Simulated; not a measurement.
B$_{4}$C, an idealised ordered model with boron-only icosahedra and all carbon in C–C–C chains (real boron carbide has mainly C–B–C chains and some carbon in the icosahedra, so its levels and gap differ):
```xyz
15
Lattice="2.8084 1.6214 4.0200 -2.8084 1.6214 4.0200 0.0000 -3.2428 4.0200" Properties=species:S:1:pos:R:3 pbc="T T T"
B     -1.3955    -0.8057     7.7247
B      1.3955     0.8057     4.3352
B      1.3955    -0.8057     7.7247
B     -1.3955     0.8057     4.3352
B      0.0000     1.6114     7.7247
B      0.0000    -1.6114     4.3352
B     -0.9091    -0.5249    10.6870
B      0.9091     0.5249     1.3729
B      0.9091    -0.5249    10.6870
B     -0.9091     0.5249     1.3729
B      0.0000     1.0498    10.6870
B      0.0000    -1.0498     1.3729
C      0.0000     0.0000     7.3610
C      0.0000     0.0000     4.6989
C      0.0000     0.0000     6.0299
```

Relaxed with PBEsol. Special points in fractions of this cell's reciprocal vectors: Γ (0.000, 0.000, 0.000); T (0.500, 0.500, 0.500); H2 (0.725, 0.275, 0.500); H0 (0.500, -0.275, 0.275); L (0.500, 0.000, 0.000); S0 (0.388, -0.388, 0.000); S2 (0.612, 0.000, 0.388); F (0.500, 0.000, 0.500).

### Question
List the band energies nearest the valence-band maximum at these points for plane-wave PAW PBEsol.

### Answer
In eV from the valence-band maximum; about four levels below and three above (degenerate sets whole), none deeper than 8.9 eV; points with the same levels are listed once.

```json
[
 {"k": "Γ", "below": "-1.02 -1.02 -0.06 -0.06", "above": "2.44 2.44 4.97"},
 {"k": "T", "below": "-1.30 -0.75 -0.75 -0.43", "above": "1.80 1.80 4.16"},
 {"k": "H2", "below": "-1.94 -1.44 -1.07 -1.06", "above": "1.97 2.19 4.05"},
 {"k": "L", "below": "-1.98 -1.95 -1.04 -0.01", "above": "1.47 2.16 4.33"},
 {"k": "S0", "below": "-2.06 -2.01 -0.89 -0.64", "above": "1.83 2.24 3.65"},
 {"k": "F", "below": "-1.97 -1.69 -0.64 -0.54", "above": "2.18 2.27 3.53"}
]
```

Space group R-3m. The first step of the workflow began from a Materials Project structure, measured or hypothetical; the Crystallography Open Database copy checked does not list it. Whether it is the stable phase at ambient conditions was not checked. Symmetry was held in the PBEsol relaxation; its stability against distortions is not shown here.

Potentials: the earlier of the program's two PAW sets. The files were generated under PBE; for other functionals the program regenerates the frozen cores, and for LDA and PBEsol the local potential too.
